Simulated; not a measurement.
Input:

Input:
```yaml
crystal:
  lattice:
    - [2.7396255899, 0.0, 0.0]
    - [-1.369812795, 2.3725853577, 0.0]
    - [0.0, 0.0, 4.3156913086]
  atoms:
    - { symbol: Os, position: [0.3333333333, 0.6666666667, 0.75] }
    - { symbol: Os, position: [0.6666666667, 0.3333333333, 0.25] }
kpoints:
  mp_grid: { grid: [17, 17, 10] }
hamiltonian:
  xc: r2scan
  pseudopotentials: { paw: { folder: ./paw }, kind: paw }
scf:
  occupations: { method: gaussian, width: 0.1 }
relax:
  f_tol: 0.01
  max_steps: 60
  cell: { stress_tol: 0.015 }
output: { eigenvalues: true }
```

Output (shortened):

```
Pseudopotential: Os, paw, valence charge 16
Functional definition: r2SCAN
Crystal: 2 atoms, lattice volume = 28.052 Å³
Basis set: ecut = 500 eV, 687 PW (Γ), exchange–correlation on 80×80×128 points (64 copies of the dense FFT grid, shifted against one another)
Bands: 20, of which v1, the nominal top of the filled ones, is band 16 counted from 1 (15 counted from 0)
Symmetry: 24 space group operations
Space group: P63/mmc (ITA 194), of the structure as read, at distance tolerance 3.0e-5 Å
k-points: 198 of 2890
iter 1 solved again at ethr=2.03e-3 eV; its pass at ethr=3.10e-3 eV (dr2=6.49e-1 eV) is discarded
SCF iter   1: F=—  HF=-22797.714597 eV  |F-HF|=—  |Δ(HF+E_count)|=         —  Δρ=5.26e-2  dr2=6.49e-1  dr2_τ=5.23e-2  ethr=2.03e-3  ⟨swp⟩=1.0  Hψ=22467  notcnv=0
preconditioner: auto → none
SCF iter   2: F=—  HF=-22797.646945 eV  |F-HF|=—  |Δ(HF+E_count)|=   6.77e-2  Δρ=2.91e-2  dr2=1.76e-1  dr2_τ=1.73e-2  ethr=2.03e-3  ⟨swp⟩=2.6  Hψ=6796  notcnv=0
SCF iter   3: F=—  HF=-22797.644538 eV  |F-HF|=—  |Δ(HF+E_count)|=   2.41e-3  Δρ=4.01e-3  dr2=3.66e-3  dr2_τ=5.26e-4  ethr=5.49e-4  ⟨swp⟩=2.2  Hψ=6982  notcnv=0
SCF iter   4: F=—  HF=-22797.644591 eV  |F-HF|=—  |Δ(HF+E_count)|=   5.34e-5  Δρ=4.24e-4  dr2=1.96e-5  dr2_τ=3.15e-6  ethr=1.14e-5  ⟨swp⟩=2.5  Hψ=6634  notcnv=0
SCF iter   5: F=—  HF=-22797.644618 eV  |F-HF|=—  |Δ(HF+E_count)|=   2.63e-5  Δρ=7.18e-5  dr2=7.97e-7  dr2_τ=1.54e-7  ethr=6.12e-8  ⟨swp⟩=2.0  Hψ=6505  notcnv=0
SCF iter   6: F=-22797.644618 eV  HF=-22797.644618 eV  |F-HF|=5.33e-8  |Δ(HF+E_count)|=   6.07e-7  Δρ=1.34e-5  dr2=2.92e-8  dr2_τ=2.77e-9  ethr=3.13e-10  ⟨swp⟩=6.3  Hψ=18931  notcnv=0
SCF 1 converged in 6 iterations: F = -22797.644618 eV  dr2 = 2.92e-8
relax step   1: F+E_penalty+E_count = -22797.64461827 eV  Δ(F+E_penalty+E_count) = +0.000e0 eV  max|allowed force component| = 6.476e-17 eV/Å  Δτ_max = 0.0000 Å  P = -0.090 GPa  Ω = 28.052 Å³  (6 SCF iters, dr2 threshold 1.00e-7 eV, accepted)
Crystal: 2 atoms, lattice volume = 28.025 Å³
iter 1 solved again at ethr=5.01e-8 eV; its pass at ethr=3.10e-3 eV (dr2=1.60e-5 eV) is discarded
SCF iter   1: F=—  HF=-22797.644333 eV  |F-HF|=—  |Δ(HF+E_count)|=         —  Δρ=3.24e-4  dr2=2.65e-5  dr2_τ=3.12e-4  ethr=5.01e-8  ⟨swp⟩=3.0  Hψ=22543  notcnv=0
preconditioner: auto → none
SCF iter   2: F=—  HF=-22797.644553 eV  |F-HF|=—  |Δ(HF+E_count)|=   2.19e-4  Δρ=1.25e-4  dr2=1.40e-6  dr2_τ=6.98e-7  ethr=5.01e-8  ⟨swp⟩=2.0  Hψ=6762  notcnv=0
SCF iter   3: F=—  HF=-22797.644553 eV  |F-HF|=—  |Δ(HF+E_count)|=   7.62e-7  Δρ=6.21e-5  dr2=3.28e-7  dr2_τ=2.31e-8  ethr=6.25e-10  ⟨swp⟩=5.6  Hψ=17111  notcnv=0
SCF iter   4: F=-22797.644554 eV  HF=-22797.644554 eV  |F-HF|=3.55e-9  |Δ(HF+E_count)|=   2.65e-7  Δρ=5.83e-6  dr2=6.27e-9  dr2_τ=4.10e-9  ethr=6.25e-10  ⟨swp⟩=4.3  Hψ=13612  notcnv=0
SCF 2 converged in 4 iterations: F = -22797.644554 eV  dr2 = 6.27e-9
relax step   2: F+E_penalty+E_count = -22797.64455355 eV  Δ(F+E_penalty+E_count) = +6.471e-5 eV  max|allowed force component| = 1.480e-16 eV/Å  Δτ_max = 0.0000 Å  P = +0.260 GPa  Ω = 28.025 Å³  energy of the carried Pulay correction = +1.033e-5 eV  (4 SCF …
Crystal: 2 atoms, lattice volume = 28.045 Å³
iter 1 solved again at ethr=1.77e-8 eV; its pass at ethr=3.10e-3 eV (dr2=5.65e-6 eV) is discarded
SCF iter   1: F=—  HF=-22797.644573 eV  |F-HF|=—  |Δ(HF+E_count)|=         —  Δρ=1.97e-4  dr2=9.86e-6  dr2_τ=1.22e-4  ethr=1.77e-8  ⟨swp⟩=3.0  Hψ=22571  notcnv=0
preconditioner: auto → none
SCF iter   2: F=—  HF=-22797.644661 eV  |F-HF|=—  |Δ(HF+E_count)|=   8.73e-5  Δρ=7.45e-5  dr2=5.09e-7  dr2_τ=2.66e-7  ethr=1.77e-8  ⟨swp⟩=2.0  Hψ=6766  notcnv=0
SCF iter   3: F=—  HF=-22797.644668 eV  |F-HF|=—  |Δ(HF+E_count)|=   7.68e-6  Δρ=3.69e-5  dr2=1.16e-7  dr2_τ=8.43e-9  ethr=1.59e-9  ⟨swp⟩=2.1  Hψ=6116  notcnv=0
SCF iter   4: F=—  HF=-22797.644668 eV  |F-HF|=—  |Δ(HF+E_count)|=   8.48e-8  Δρ=1.37e-5  dr2=2.20e-8  dr2_τ=2.77e-9  ethr=3.63e-10  ⟨swp⟩=2.1  Hψ=6488  notcnv=0
SCF iter   5: F=—  HF=-22797.644668 eV  |F-HF|=—  |Δ(HF+E_count)|=   4.97e-9  Δρ=2.20e-6  dr2=6.01e-10  dr2_τ=4.29e-11  ethr=6.88e-11  ⟨swp⟩=2.4  Hψ=6432  notcnv=0
SCF iter   6: F=—  HF=-22797.644668 eV  |F-HF|=—  |Δ(HF+E_count)|=  2.36e-10  Δρ=3.61e-7  dr2=2.95e-11  dr2_τ=1.25e-12  ethr=1.88e-12  ⟨swp⟩=2.4  Hψ=6429  notcnv=0
SCF iter   7: F=-22797.644668 eV  HF=-22797.644668 eV  |F-HF|=1.82e-11  |Δ(HF+E_count)|=  1.09e-11  Δρ=2.78e-8  dr2=1.78e-13  dr2_τ=1.78e-14  ethr=1.00e-12  ⟨swp⟩=4.3  Hψ=16834  notcnv=0
SCF 3 converged in 7 iterations: F = -22797.644668 eV  dr2 = 1.78e-13
relax step   3: F+E_penalty+E_count = -22797.64466833 eV  Δ(F+E_penalty+E_count) = -5.007e-5 eV  max|allowed force component| = 8.789e-17 eV/Å  Δτ_max = 0.0000 Å  P = -0.002 GPa  Ω = 28.045 Å³  energy of the carried Pulay correction = +2.721e-6 eV  (7 SCF iters, accepted)
Crystal: 2 atoms, lattice volume = 28.045 Å³
iter 1 solved again at ethr=1.31e-8 eV; its pass at ethr=3.10e-3 eV (dr2=4.20e-6 eV) is discarded
SCF iter   1: F=—  HF=-22797.644658 eV  |F-HF|=—  |Δ(HF+E_count)|=         —  Δρ=2.31e-6  dr2=1.88e-10  dr2_τ=1.60e-9  ethr=1.31e-8  ⟨swp⟩=3.9  Hψ=29459  notcnv=0
preconditioner: auto → none
SCF iter   2: F=—  HF=-22797.644664 eV  |F-HF|=—  |Δ(HF+E_count)|=   5.91e-6  Δρ=1.05e-6  dr2=5.27e-11  dr2_τ=4.57e-11  ethr=1.00e-12  ⟨swp⟩=3.0  Hψ=8435  notcnv=0
SCF iter   3: F=—  HF=-22797.644664 eV  |F-HF|=—  |Δ(HF+E_count)|=  3.27e-11  Δρ=4.63e-7  dr2=6.12e-12  dr2_τ=9.64e-12  ethr=1.00e-12  ⟨swp⟩=1.0  Hψ=3960  notcnv=0
SCF iter   4: F=-22797.644664 eV  HF=-22797.644664 eV  |F-HF|=3.64e-12  |Δ(HF+E_count)|=  1.82e-11  Δρ=7.20e-8  dr2=3.67e-13  dr2_τ=6.47e-13  ethr=1.00e-12  ⟨swp⟩=5.3  Hψ=16525  notcnv=0
SCF 4 converged in 4 iterations: F = -22797.644664 eV  dr2 = 3.67e-13
relax step   4: F+E_penalty+E_count = -22797.64466411 eV  Δ(F+E_penalty+E_count) = +4.227e-6 eV  max|allowed force component| = 1.110e-16 eV/Å  Δτ_max = 0.0000 Å  P = -0.002 GPa  Ω = 28.045 Å³  stress off target by 2.49e-3 GPa  SCF on the basis re-selected at …
basis re-selected at this cell: Δ(F+E_penalty+E_count) = +4.227e-6 eV, ΔP = +0.000 GPa vs the last step
the relaxation is at rest under the 24 symmetry operations that the run kept from its start: a minimum is not shown …
SCF converged after 4 iterations
Stability not checked: this state was not tested for a lower state beside it, because too few of the mixer's solves of this state at the end of the SCF gave a …
Free energy (F): -22797.644664 eV
Harris-Foulkes:  -22797.644664 eV  (|F-HF|=3.64e-12)
Internal energy: -22797.638060 eV  (E = F + TS)
E sigma→0 (E₀):  -22797.641362 eV
Entropy (-TS):   -0.006604 eV (-3.302 meV/atom)
Fermi energy:    25.798412 eV
--- Per-component energies (eV) ---
  E_band       = -166.599648
  E_kinetic    = 985.352060
  E_local      = -1830.574549  (includes V_loc(G=0)·N_el)
  E_nonlocal   = 394.306442
  E_hartree    = 657.249024
  E_xc         = -438.716538
  E_vxc        = -537.106699  (∫ρ·V_xc dr)
  E_paw        = -18150.167058  (= ΣΔE_a)
  E_vpaw       = -524.225810  (= ΣTr[D̂ρ^β])
  E_aug_tail   = 0.000504  (compensation charges beyond the density's cutoff)
  E_vtau       = 31.150333  (kinetic-family band-sum trace: ∫τ·v_τ [+ j·A + Jᵃ·Aᵃ] dr)
  E_ewald      = -4414.317615
  E_core_change = -0.770329  (= ΣΔE_core)
  E_smearing   = -0.006604  (= −TS)
  E_closure    = 0.000000  (closes the sum)
  Σ components = -22797.644664   (vs F -22797.644664, Δ=0.00e0)
  [band-id]    e_kinetic+e_local+e_nonlocal+2·e_hartree+e_vxc+e_vpaw+e_augmentation_tail+e_vtau = -166.599671   (vs E_band -166.599648, Δ=-2.24e-5)
--- Forces (eV/Å), atoms counted from 1 ---
  atom   1  Os     0.00000000     0.00000000     0.00000000
  atom   2  Os     0.00000000     0.00000000     0.00000000
  max |Σ_I F_I| component: 1.85e-17 eV/Å
--- Stress (GPa, compression-positive) ---
       -0.002491       0.000000       0.000000
        0.000000      -0.002491       0.000000
        0.000000       0.000000      -0.000909
  P = ⅓ Tr σ = -0.0020 GPa (-0.020 kbar)
--- Band table (eV; the first three rows and the last of 198) ---
  k-point 0: bands = ["-62.9606", "-62.8298", "-22.3314", "-21.3366", "-21.3366", "-21.1451", "-21.1451", "-21.0776", "14.3113", "17.6140", "22.5680", "22.5680", "22.8645", "23.4378", "23.4378", "24.0822", "24.0822", "25.7341", "27.4903", "27.4903"]
  k-point 1: bands = ["-62.9575", "-62.8331", "-22.3025", "-21.3320", "-21.3320", "-21.1498", "-21.1498", "-21.1103", "14.4433", "17.6324", "22.4805", "22.4805", "22.7868", "23.3508", "23.3508", "24.2868", "24.2868", "25.3071", "27.5090", "27.5090"]
  k-point 2: bands = ["-62.9482", "-62.8424", "-22.2182", "-21.3185", "-21.3185", "-21.2046", "-21.1635", "-21.1635", "14.8270", "17.6636", "22.3274", "22.3274", "22.5758", "23.1258", "23.1258", "24.3101", "24.7802", "24.7802", "27.5172", "27.5172"]
  k-point 197: bands = ["-62.8233", "-62.8233", "-22.0860", "-22.0860", "-21.7804", "-21.7804", "-21.3013", "-21.3013", "19.5434", "19.5434", "20.6507", "20.6507", "22.1170", "22.1170", "24.3287", "24.3287", "27.4838", "27.4838", "34.0363", "34.0363"]
--- Relaxed structure (3 steps of the walk, 2 accepted, 1 SCFs on fresh bases) ---
  F+E_penalty+E_count = -22797.64466411 eV   max|allowed force component| = 1.110e-16 eV/Å   (the final SCF, on the basis selected at the relaxed cell)
  cell:  # Å, volume = 28.0445 Å³
    - [2.7383451250347246, 2.885398186040285e-11, 0.0]
    - [-1.3691725625423505, 2.3714764425949193, 0.0]
    - [0.0, 0.0, 4.318583731217091]
  atoms:
    - { symbol: Os, position: [0.3333333333333332, 0.6666666666666666, 0.75] }
    - { symbol: Os, position: [0.6666666666666665, 0.3333333333333333, 0.25] }
```

Cost: very roughly 40 core-seconds on shared cores.

Space group P6_3/mmc (hcp (Mg type)). Symmetry was held in the r²SCAN relaxation. No spin polarisation was allowed. Scalar-relativistic: spin–orbit coupling is off unless named, which matters more the heavier the elements.

Potentials: the earlier of the program's two PAW sets. The files were generated under PBE; for other functionals the program regenerates the frozen cores, and for LDA and PBEsol the local potential too.

The program is a plane-wave DFT code.
